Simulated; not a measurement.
Phonons of a relaxed structure of Cr by density-functional perturbation theory (low response-accuracy setting, no LO–TO term) at Γ and zone-boundary points with q components 0 or ½ of the primitive reciprocal vectors. These are r2SCAN (plane waves to 500 eV, PAW, scalar-relativistic) values and carry that method's errors. Γ-centred k-mesh 18×18×18, Fermi–Dirac smearing 0.05 eV. The values are rounded to 5 cm⁻¹; in metals and narrow-gap cells they move by 10 % and more with mesh and smearing.

```
CELL_PARAMETERS angstrom
     -1.41467     1.41467     1.41467
      1.41467    -1.41467     1.41467
      1.41467     1.41467    -1.41467
ATOMIC_POSITIONS crystal
  Cr 0.00000 0.00000 0.00000
```

Space group Im-3m (No. 229), bcc (W type).

```json
[
 {"q": "Γ", "wavenumbers (cm⁻¹; i marks imaginary)": "0 (×3)"},
 {"q": "N (½, 0, 0)", "wavenumbers (cm⁻¹; i marks imaginary)": "175, 290, 360"},
 {"q": "H (½, ½, ½)", "wavenumbers (cm⁻¹; i marks imaginary)": "205 (×3)"}
]
```

No instability shows at these points (nothing beyond 15i cm⁻¹, the threshold used here). Other wavevectors were not sampled, so this does not prove stability.

No spin polarisation in the result. A magnetic state may lie lower.
